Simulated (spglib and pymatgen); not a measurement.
Input:

```
ZnS
1.0
    3.80905     0.00000     0.00000
   -1.90452     3.29873     0.00000
    0.00000     0.00000    43.57653
Zn S
14 14
Cartesian
  0.00000   0.00000   6.22709
  1.90452   1.09958  34.24244
  1.90452   1.09958   3.11572
  0.00000   0.00000  24.89963
  0.00000   2.19916   9.33409
  0.00000   0.00000  31.12672
  1.90452   1.09958  28.01535
  0.00000   2.19916  15.56554
  0.00000   2.19916   0.00000
  0.00000   0.00000  18.67254
  0.00000   0.00000  40.46081
  1.90452   1.09958  12.44981
  1.90452   1.09958  21.78391
  0.00000   2.19916  37.34944
  0.00000   0.00000  42.80087
  0.00000   0.00000   8.56279
  1.90452   1.09958  14.78987
  1.90452   1.09958  30.35105
  0.00000   0.00000  33.46678
  0.00000   2.19916  39.68079
  0.00000   2.19916  11.66979
  1.90452   1.09958  24.11961
  0.00000   2.19916  17.89688
  0.00000   2.19916   2.33570
  0.00000   0.00000  21.00389
  0.00000   0.00000  27.23533
  1.90452   1.09958  36.57378
  1.90452   1.09958   5.44707
```

**Question.** Determine the space group and list the independent atoms.

**Answer.** Trigonal, point group 3m, Pearson symbol hP28; the primitive cell holds 28 atoms. Sites, in one of the equivalent choices of origin:

Space group P3m1 (No. 156); a = 3.809 Å, b = 3.809 Å, c = 43.577 Å, α = 90.00°, β = 90.00°, γ = 120.00°

```csv
atom,site,symmetry,x,y,z
Zn,1a,3m.,0.0000,0.0000,0.1429
Zn,1c,3m.,0.6667,0.3333,0.7858
Zn,1c,3m.,0.6667,0.3333,0.0715
Zn,1a,3m.,0.0000,0.0000,0.5714
Zn,1b,3m.,0.3333,0.6667,0.2142
Zn,1a,3m.,0.0000,0.0000,0.7143
Zn,1c,3m.,0.6667,0.3333,0.6429
Zn,1b,3m.,0.3333,0.6667,0.3572
Zn,1b,3m.,0.3333,0.6667,0.0000
Zn,1a,3m.,0.0000,0.0000,0.4285
Zn,1a,3m.,0.0000,0.0000,0.9285
Zn,1c,3m.,0.6667,0.3333,0.2857
Zn,1c,3m.,0.6667,0.3333,0.4999
Zn,1b,3m.,0.3333,0.6667,0.8571
S,1a,3m.,0.0000,0.0000,0.9822
S,1a,3m.,0.0000,0.0000,0.1965
S,1c,3m.,0.6667,0.3333,0.3394
S,1c,3m.,0.6667,0.3333,0.6965
S,1a,3m.,0.0000,0.0000,0.7680
S,1b,3m.,0.3333,0.6667,0.9106
S,1b,3m.,0.3333,0.6667,0.2678
S,1c,3m.,0.6667,0.3333,0.5535
S,1b,3m.,0.3333,0.6667,0.4107
S,1b,3m.,0.3333,0.6667,0.0536
S,1a,3m.,0.0000,0.0000,0.4820
S,1a,3m.,0.0000,0.0000,0.6250
S,1c,3m.,0.6667,0.3333,0.8393
S,1c,3m.,0.6667,0.3333,0.1250
```

Coordinates from mp-556716 of the Materials Project (computed, not measured). Worked out with spglib and pymatgen to 0.01 Å.
